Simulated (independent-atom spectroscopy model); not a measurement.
Angle-resolved photoemission from 1.1 nm Al on SiO₂

Model calculation of the angle-resolved photoelectron peak ratio of a uniform film on a substrate, with effective attenuation lengths from TPP-2M inelastic mean free paths (nominal band gaps) corrected for elastic scattering by the single-scattering albedo, Dirac-Hartree-Slater cross sections, magic-angle geometry in the dipole approximation. Angles are from the surface normal. Film Al (2.38 g/cm³) on SiO₂ (2.2 g/cm³), photon energy 1486.7 eV, peaks Al 2s (film) and O 1s (substrate).

Attenuation lengths: 2.88 nm for the film peak in the film, 2.12 nm for the substrate peak in the film and 2.59 nm in the substrate.

The ratio is R = R∞·[1 − exp(−d/(L_f cos θ))]/exp(−d/(L_s cos θ)), with L_f and L_s the first two lengths and R∞ = 0.3470 the ratio of the bulk signals, which holds the third.

```csv
emission angle (°),film/substrate ratio
0,0.185
10,0.189
20,0.201
30,0.225
40,0.268
45,0.302
50,0.349
55,0.417
```
